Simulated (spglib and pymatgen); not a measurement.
## CdNi$_{3}$N in Pm-3m

Space group Pm-3m (No. 221); a = b = c = 3.8215 Å, α = β = γ = 90.00°

```
atom  site  symmetry       x       y       z
----  ----  --------  ------  ------  ------
Cd      1a      m-3m  0.0000  0.0000  0.0000
Ni      3c    4/mm.m  0.0000  0.5000  0.5000
N       1b      m-3m  0.5000  0.5000  0.5000
```

Task: Decompose the zone-centre vibrations into irreducible representations and say which are IR or Raman active.

Result: Point group m-3m, 5 atoms in the primitive cell, 15 modes. Γ = 4T1u + T2u. Acoustic: T1u. IR active: 3T1u. Raman active: none. Silent: T2u. (Labels as in phonopy's character tables, standard setting.)

Structure: Materials Project mp-1017554, relaxed with DFT. By spglib and pymatgen, symprec 0.01 Å.
